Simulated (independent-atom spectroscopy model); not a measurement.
Model calculation of the refractive index n = 1 − δ + i β from Henke atomic scattering factors, independent atoms; the tables cover 30 eV to 30 keV.

The intended calculation: AgPt₄, density 18.89 g/cm³, photon energy 2293.2 eV.

Problem. The run returned δ = 3.749e-01 and β = 2.540e-01. What was wrong with the input?

Solution. The density was typed in kg/m³, 1000 times too large, and δ and β scale with it. The sound input gives δ = 3.749e-04 and β = 2.540e-04. The typed input was:

```yaml
formula: AgPt4
density: 18890   # g/cm3
photon_energy: 2293.2   # eV
```
